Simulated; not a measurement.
## Single run: CuF2

The input file (plane waves):

```yaml
crystal:
  lattice:
    - [4.92626531, 0.0, 0.0]
    - [0.0, 4.92626531, 0.0]
    - [0.0, 0.0, 3.3637663]
  atoms:
    - { symbol: Cu, position: [0.0, 0.0, 0.0] }
    - { symbol: Cu, position: [0.5, 0.5, 0.5] }
    - { symbol: F, position: [0.302, 0.302, 0.0] }
    - { symbol: F, position: [0.198, 0.802, 0.5] }
    - { symbol: F, position: [0.698, 0.698, 0.0] }
    - { symbol: F, position: [0.802, 0.198, 0.5] }
  symmetry: { tolerance: 0.0003 }
kpoints:
  mp_grid: { grid: [4, 4, 5], shift: [0, 0, 0] }
magnetization:
  spin_polarized: false
scf:
  occupations: { method: gaussian, width: 0.15 }
  n_extra_bands: 1
hamiltonian:
  pseudopotentials: { kind: paw }
  xc: r2scan
basis:
  ecutwfc: 500
output:
  forces: true
  stress: true
  eigenvalues: true
```

Launch command:

```bash
dft run input.yaml --threads 1 --pin off --max-ram 2560MiB --backend cpu --events-out ev --progress --plain --runs-dir out
```

Origin of the cell: a known structure type with other elements, at an estimated volume, so it need not be a known compound.

Output (shortened):

```
scf.n_extra_bands = 1 over 33 filled bands (N_el = 66.0): the run solves 34 bands
Pseudopotentials: kind: paw
Pseudopotential: Cu, paw, valence charge 19, recommended cutoff 500 eV (meta_gga), Cu.paw
Pseudopotential: F, paw, valence charge 7, recommended cutoff 500 eV (meta_gga), F.paw
Functional definition: r2SCAN
  exchange = r2scan_x(k0 = k0, k1 = k1, a1 = a1)
  correlation = r2scan_c
Crystal: 6 atoms, lattice volume = 81.632 Å³
Basis set: ecut = 500 eV, 2053 PW (Γ), exchange–correlation on 144×144×100 points (64 copies of the dense FFT grid, shifted against one another)
Bands: 34, of which v1, the nominal top of the filled ones, is band 33 counted from 1 (32 counted from 0)
Symmetry: 16 space group operations
[… 8 lines left out …]
Initial density: superposition of atomic densities (neutral atoms: chi_scale 0, normalization atom), corrected by the library's trained network
Functional: x = r2scan, c = r2scan; τ floored in thin density (d = 2e-4 eV/Å³)
SCF iter   1: F=—  HF=-16499.058226 eV  Δρ=1.52e-2  dr2=1.10e-1  dr2_τ=1.00e-1
SCF iter   2: F=—  HF=-16499.120746 eV  Δρ=1.54e-2  dr2=8.65e-2  dr2_τ=5.83e-3
SCF iter   3: F=—  HF=-16499.082563 eV  Δρ=4.04e-3  dr2=7.86e-3  dr2_τ=7.87e-5
SCF iter   4: F=—  HF=-16499.080415 eV  Δρ=1.96e-3  dr2=2.12e-3  dr2_τ=2.98e-5
SCF iter   5: F=—  HF=-16499.080192 eV  Δρ=1.54e-3  dr2=1.38e-3  dr2_τ=1.64e-5
SCF iter   6: F=—  HF=-16499.079948 eV  Δρ=8.43e-4  dr2=4.32e-4  dr2_τ=1.43e-5
SCF iter   7: F=—  HF=-16499.079877 eV  Δρ=2.36e-4  dr2=2.14e-5  dr2_τ=3.75e-6
SCF iter   8: F=—  HF=-16499.079901 eV  Δρ=3.08e-5  dr2=3.41e-7  dr2_τ=2.89e-8
SCF iter   9: F=-16499.079902 eV  HF=-16499.079902 eV  Δρ=3.26e-6  dr2=4.73e-9  dr2_τ=5.92e-10
SCF 1 converged in 9 iterations: F = -16499.079902 eV  dr2 = 4.73e-9
SCF converged after 9 iterations
Free energy (F): -16499.079902 eV
Harris-Foulkes:  -16499.079902 eV  (|F-HF|=8.51e-10)
Internal energy: -16498.984699 eV  (E = F + TS)
E sigma→0 (E₀):  -16499.032300 eV
Entropy (-TS):   -0.095203 eV (-15.867 meV/atom)
Fermi energy:    3.250093 eV
--- Per-component energies (eV) ---
  E_band       = -1392.633450
  E_kinetic    = 1408.156726
  E_local      = -13286.606110  (includes V_loc(G=0)·N_el)
  E_nonlocal   = 1091.737964
  E_hartree    = 5653.105001
  E_xc         = -474.305883
  E_vxc        = -697.896380  (∫ρ·V_xc dr)
  E_paw        = -4170.756790  (= ΣΔE_a)
  E_vpaw       = -1264.632223  (= ΣTr[D̂ρ^β])
  E_aug_tail   = 0.004535  (compensation charges beyond the density's cutoff)
  E_vtau       = 50.393413  (kinetic-family band-sum trace: ∫τ·v_τ [+ j·A + Jᵃ·Aᵃ] dr)
  E_ewald      = -6719.592359
  E_core_change = -0.727782  (= ΣΔE_core)
  E_smearing   = -0.095203  (= −TS)
  Σ components = -16499.079902   (vs F -16499.079902, Δ=0.00e0)
--- Forces (eV/Å), atoms counted from 1 ---
  atom   1  Cu     0.000000    -0.000000     0.000000
  atom   2  Cu     0.000000     0.000000     0.000000
  atom   3  F     -0.045252    -0.045252     0.000000
  atom   4  F      0.045252    -0.045252     0.000000
  atom   5  F      0.045252     0.045252     0.000000
  atom   6  F     -0.045252     0.045252     0.000000
  max |Σ_I F_I| component: 1.39e-17 eV/Å
--- Stress (GPa, compression-positive) ---
      -15.287150       0.000000       0.000000
        0.000000     -15.287150       0.000000
        0.000000       0.000000     -17.873891
  P = ⅓ Tr σ = -16.1494 GPa (-161.494 kbar)
```

Caveats: no moments, though an odd count or open d shells may carry them; the k mesh is coarse if the cell is a metal.

It ran for 11 s on 1 thread of Intel(R) Xeon(R) Platinum 8259CL CPU @ 2.50GHz (Skylake/Cascade Lake), with other jobs on the host, peak memory 0.64 GiB, from the program's own first density.
